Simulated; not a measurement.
Formation energies at 0 K from DFT-PBE with PAW potentials, against the elements in the same set-up, with no fitted corrections:

```
phase                                        ΔH_f (eV/atom)
-------------------------------------------  --------------
HfGe2, Cmcm (Hf on 4c, Ge on 4c, Ge on 4c)           -0.467
Hf3Ge, Fm-3m (Ge on 4a, Hf on 4b, Hf on 8c)           0.013
```

Is Hf2Ge, I4/mcm (Hf on 8h, Ge on 4a) stable against these phases and the elements? Estimate its formation energy too.

Its ΔH_f is -0.650 eV/atom. The lowest competing mixture is 0.50 HfGe2 + 0.50 Hf (fractions of atoms) at -0.233 eV/atom, so it lies 416 meV/atom below it and is stable within this set. The full set behind this holds at least three quarters of the ordered compounds of these elements in the selection from the Crystallography Open Database that was checked; others could change the result.

Constructed cells (a structure type filled with these elements, in neither database checked): Hf3Ge, Fm-3m (Ge on 4a, Hf on 4b, Hf on 8c). Standing as an ambient phase not checked: Hf2Ge, I4/mcm (Hf on 8h, Ge on 4a); HfGe2, Cmcm (Hf on 4c, Ge on 4c, Ge on 4c). All cells were relaxed under the symmetry of their starts (and spin orders); stability against distortions was not tested throughout. Rows with no word on spin ran without spin polarisation. Spin–orbit coupling is left out wherever it is not named.

Potentials: the later of the program's two PAW sets.

Formation energies count from the lowest solids of the elements computed at the same level, not from gases.
